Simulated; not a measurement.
A relaxed structure of LiNbO3. Calculation: PBE (plane waves to 420 eV, PAW, scalar-relativistic).

```xyz
10
Lattice="2.6350 1.5213 4.2225 -2.6350 1.5213 4.2225 0.0000 -3.0427 4.2225" Properties=species:S:1:pos:R:3 pbc="T T T"
Nb     0.0000     0.0000     3.1668
Nb     0.0000     0.0000     9.5005
Li     0.0000     0.0000     0.0000
Li     0.0000     0.0000     6.3337
O      0.7887     1.5213     7.3893
O     -1.7119    -0.0777     7.3893
O      0.9232    -1.4437     7.3893
O     -0.7887    -1.5213     5.2781
O      1.7119     0.0777     5.2781
O     -0.9232     1.4437     5.2781
```

Question: Find the space group and the Wyckoff positions (tolerance 0.01 Å).

Answer: Space group R-3c, hexagonal axes (No. 167); a = b = 5.2701 Å, c = 12.6674 Å, α = β = 90.00°, γ = 120.00°

```
atom  site  symmetry       x       y       z
----  ----  --------  ------  ------  ------
Nb      6a        32  0.0000  0.0000  0.2500
Li      6b       -3.  0.0000  0.0000  0.0000
O      18e        .2  0.3503  0.3503  0.2500
```

This is the AFLOW prototype ABC3_hR10_167_a_b_e (as in LiNbO3).

Question: Give the shortest distances between elements (the closest pairs, up to four, under 3.6 Å).

Answer: Nb–O 1.85 Å; Li–O 2.01 Å; O–O 2.72 Å; Li–Nb 3.17 Å.

```yaml
volume_per_atom: 10.16 Å³
```

No spin polarisation in the result.

The run could not lose the symmetry of its start: the end is stationary, and may be a saddle point rather than a minimum.

This is a high-temperature form of LiNbO3; at low temperature it distorts.
